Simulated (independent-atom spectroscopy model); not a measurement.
**TiMn₂: calculated X-ray and electron spectroscopy data**

Density 6.525 g/cm³ (from a cell in the Crystallography Open Database); formula mass 158 g/mol; mass fractions Ti 30.4 %, Mn 69.6 %.

**Photoelectron survey.** Peak areas are calculated for a homogeneous solid (computed cross sections, dipole angular factors, TPP-2M paths, tabulated binding energies of the elements, no chemical shifts). The TPP-2M gap parameter is set to 0, which shortens the paths if the solid is an insulator. At this photon energy non-dipole terms are ignored and TPP-2M is extrapolated. Listed are full shells bound by more than 14 eV, with kinetic energy above 150 eV and area above 1 % of the strongest (a doublet is listed only if both partners pass the cuts on binding and kinetic energy, and then whole if its stronger partner passes 1 %); Auger lines and the 2s levels of N, O and F are left out, and shallow levels are bands in real solids.

Conditions: photon energy 2984.3 eV, 54.7° between source and analyser.

```tsv
binding energy (eV)	assignment	relative intensity
32.6	Ti 3p	5.6
47.2	Mn 3p	21.2
58.7	Ti 3s	5.5
82.3	Mn 3s	16.4
453.8	Ti 2p3/2	28.4
460.2	Ti 2p1/2	14.8
560.9	Ti 2s	34.6
638.7	Mn 2p3/2	100.0
649.9	Mn 2p1/2	52.3
769.1	Mn 2s	91.0
```

**Electron mean free paths.** Computed with TPP-2M (inelastic) and free-atom Dirac partial waves (elastic, transport); the effective attenuation length for overlayers is L = λ(1 − 0.738 ω) with albedo ω = λ/(λ + λ_tr). The TPP-2M gap parameter is set to 0, which shortens the paths if the solid is an insulator. Both formulas are extrapolated above 2 keV.

TPP-2M valence count per formula unit: 18; free-electron plasmon energy 24.8 eV.

```tsv
energy (eV)	inelastic λ (nm)	elastic (nm)	transport (nm)	albedo	attenuation length (nm)
100	0.482	0.229	0.489	0.497	0.306
200	0.624	0.294	0.762	0.450	0.417
300	0.782	0.361	1.12	0.411	0.545
500	1.09	0.475	2.00	0.352	0.805
1000	1.79	0.702	4.92	0.267	1.44
1270	2.15	0.809	6.90	0.238	1.77
2000	3.07	1.07	13.3	0.188	2.64
5150	6.61	2.03	57.1	0.104	6.11
```

**Electron-excited X-ray lines.** Simulated for a thin foil from relativistic binary-encounter-Bethe cross sections with tabulated yields, Coster-Kronig feeding and branching; no absorption or detector response. Only a fixed set of main lines is modelled (Kα, Kβ; from Sc Lℓ, Lη, Lα, Lβ1-4,6,15, Lγ1-3; from Gd Mα and Mβ, which are rough), and Siegbahn partners within 80 eV are merged at their weighted mean. Lines under 0.5 % are left out.

Conditions: 100 keV beam, spectrum up to 10 keV.

Peaks as energy (keV) (assignment, relative intensity): 0.395 (Ti Lℓ, 5.1), 0.401 (Ti Lη, 1.8), 0.452 (Ti Lα1,2, 12.5), 0.458 (Ti Lβ1, 4.6), 0.529 (Ti Lβ3,4, 1.7), 0.556 (Mn Lℓ, 9.5), 0.568 (Mn Lη, 2.8), 0.637 (Mn Lα1,2, 70.8), 0.648 (Mn Lβ1, 21.9), 0.720 (Mn Lβ3,4, 4.3), 4.509 (Ti Kα1,2, 51.6), 4.932 (Ti Kβ1,3, 6.7), 5.895 (Mn Kα1,2, 100.0), 6.490 (Mn Kβ1,3, 13.4).

**Photon attenuation.** Computed as the mass-weighted sum of elemental attenuation coefficients from the Elam tables.

| hν (keV) | μ/ρ (cm²/g) | half-value layer (mm) | photo (%) | coherent (%) | incoherent (%) |
| --- | --- | --- | --- | --- | --- |
| 8.41 | 221.2 | 0.00480 | 99.4 | 0.6 | 0.0 |
| 15 | 45.90 | 0.0231 | 98.3 | 1.4 | 0.2 |
| 30 | 6.484 | 0.164 | 94.2 | 3.8 | 2.0 |
| 40 | 2.879 | 0.369 | 90.0 | 5.4 | 4.6 |
| 50 | 1.562 | 0.680 | 84.5 | 6.9 | 8.6 |
| 59.54 | 0.9897 | 1.07 | 78.3 | 8.2 | 13.5 |
| 122.1 | 0.2304 | 4.61 | 36.6 | 9.8 | 53.5 |
| 133 | 0.2053 | 5.17 | 31.5 | 9.4 | 59.1 |
| 220 | 0.1276 | 8.33 | 10.8 | 5.8 | 83.3 |
| 511 | 0.08108 | 13.1 | 1.5 | 1.8 | 96.7 |
